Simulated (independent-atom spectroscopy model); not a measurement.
**X-ray reflectivity of Ni / SiO₂**

Model calculation of the specular X-ray reflectivity by Parratt recursion with Névot-Croce roughness and Henke factors; no beam divergence or background; θ is the grazing angle of incidence, not 2θ. Photon energy 6930.3 eV; layers from the top.

| layer | density (g/cm³) | thickness (nm) | roughness of its top (nm) |
| --- | --- | --- | --- |
| Ni | 7.61 | 2.49 | 0.39 |
| SiO₂ | 2.2 | substrate | 0.83 |

```
θ (°)  log₁₀ R
  0.1    -0.01
 0.15    -0.01
  0.2    -0.02
 0.25    -0.07
  0.3    -0.53
 0.35    -0.75
  0.4    -0.92
 0.45    -1.07
  0.5    -1.20
 0.55    -1.33
  0.6    -1.44
 0.65    -1.56
  0.7    -1.66
 0.75    -1.77
  0.8    -1.88
 0.85    -1.98
  0.9    -2.08
 0.95    -2.19
    1    -2.29
 1.05    -2.40
  1.1    -2.51
 1.15    -2.61
  1.2    -2.72
 1.25    -2.83
  1.3    -2.95
 1.35    -3.06
  1.4    -3.17
 1.45    -3.28
  1.5    -3.40
 1.55    -3.51
  1.6    -3.62
 1.65    -3.73
  1.7    -3.83
 1.75    -3.93
  1.8    -4.02
 1.85    -4.11
  1.9    -4.18
 1.95    -4.25
    2    -4.32
 2.05    -4.38
```

The reflectivity stays below one half from 0.3° on. Away from its ends the grid shows no minima deeper than 0.02 in log₁₀ R, and log₁₀ R is -4.4 at 2.05°.
